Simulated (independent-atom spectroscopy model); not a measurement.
Simulated: refractive index n = 1 − δ + i β from Henke atomic scattering factors, independent atoms; the tables cover 30 eV to 30 keV.

The intended calculation: Li₇Cr₃W₂O₁₆, density 4.705 g/cm³, photon energy 1740 eV.

Q: This was typed. What does the program do?

```yaml
formula: Li16Cr2W3O7
density: 4.705   # g/cm3
photon_energy: 1740   # eV
```

A: It runs and returns δ = 1.882e-04, β = 3.026e-05. The atom counts were typed in reverse order, Li₁₆Cr₂W₃O₇ for Li₇Cr₃W₂O₁₆. The sound input gives δ = 2.294e-04 and β = 3.249e-05.
